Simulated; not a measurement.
FeCo (CsCl type)

```xyz
2
Lattice="2.8450 0.0000 0.0000 0.0000 2.8450 0.0000 0.0000 0.0000 2.8450" Properties=species:S:1:pos:R:3 pbc="T T T"
Fe     0.0000     0.0000     0.0000
Co     1.4225     1.4225     1.4225
```

In this cell atom 1 (Fe, nearest neighbour Co at 2.464 Å; its periodic images, 2.8 Å or more away, move with it) is moved by s along Cartesian z, unit vector (0.000, 0.000, 1.000); all other atoms and the cell stay fixed.

Level of theory: PBE (plane waves to 420 eV, PAW, scalar-relativistic). k mesh 13×13×13 (Γ-centred), Fermi-Dirac smearing 0.05 eV. E stands for the smeared free energy. With partly filled bands, energies and forces of such displacements shift with the k mesh and the smearing. FeCo was relaxed with its symmetry unable to fall. Relaxed FeCo ends ferromagnetic. The PAW data are the program's earlier set. Other magnetic orders were not checked, so this need not be the ground state. ΔE is measured from the undisplaced structure. The last digit holds for this mesh only.

```csv
s (Å),ΔE (meV/cell)
-0.490,816.2
-0.392,520.3
-0.294,withheld
-0.196,125.6
-0.098,30.5
0.000,0.0
0.098,30.5
0.196,125.6
0.294,withheld
0.392,520.3
0.490,816.2
```

### Question
Fit an even polynomial form (powers 2, 4, 6) to the given rows and predict ΔE at s = 0.294.

### Answer
Least squares on the 9 given rows: ΔE = (3200)·s² + (1891)·s⁴ + (-4411)·s⁶, in meV/cell with s in Å; root-mean-square residual 0.21 meV/cell. At 0.294 the fit gives 287.9 meV/cell; the calculation gives 289.7 meV/cell, so the interpolation is off by -1.8 (-0.6 %). The quadratic term alone would give 276.6 meV/cell.

(A displaced cell: forces are minus the slopes of the energy, force constants its curvatures, and phonons follow from these.)
